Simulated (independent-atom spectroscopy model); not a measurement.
Simulated: specular X-ray reflectivity by Parratt recursion with Névot-Croce roughness and Henke factors; no beam divergence or background; θ is the grazing angle of incidence, not 2θ. Photon energy 8047.8 eV (λ = 1.5406 Å).

Q: A film of Ta lies on Si (density 2.33 g/cm³, roughness 0.96 nm). What thickness, density and surface roughness give this curve?

```
θ (°)  log₁₀ R
 0.08    -0.01
 0.11    -0.02
 0.14    -0.02
 0.17    -0.03
  0.2    -0.03
 0.23    -0.04
 0.26    -0.05
 0.29    -0.06
 0.32    -0.07
 0.35    -0.08
 0.38    -0.09
 0.41    -0.12
 0.44    -0.16
 0.47    -0.25
  0.5    -0.54
 0.53    -0.74
 0.56    -1.18
 0.59    -1.07
 0.62    -1.49
 0.65    -1.63
 0.68    -1.46
 0.71    -1.86
 0.74    -2.19
 0.77    -1.84
  0.8    -1.99
 0.83    -2.62
 0.86    -2.40
 0.89    -2.20
 0.92    -2.49
 0.95    -3.10
 0.98    -2.72
 1.01    -2.58
 1.04    -2.89
 1.07    -3.48
  1.1    -3.10
 1.13    -2.95
 1.16    -3.23
 1.19    -3.81
 1.22    -3.51
 1.25    -3.32
 1.28    -3.53
 1.31    -4.08
 1.34    -3.96
 1.37    -3.71
  1.4    -3.82
 1.43    -4.29
 1.46    -4.43
 1.49    -4.12
 1.52    -4.14
 1.55    -4.50
 1.58    -4.85
 1.61    -4.58
 1.64    -4.50
 1.67    -4.74
  1.7    -5.17
 1.73    -5.06
 1.76    -4.90
 1.79    -5.03
 1.82    -5.41
 1.85    -5.53
```

A: The curve was made with thickness 32.4 nm, density 15.02 g/cm³ and roughness 0.8 nm. In a fit the fringe spacing fixes the thickness, the fringe contrast, and the critical angle where the film's is the higher one, the density, and the decay at high angle the roughness. Three successive clear minima on this grid, from 1.46° to 1.7°, give λ/(2Δsin θ) ≈ 37 nm without a refraction correction.
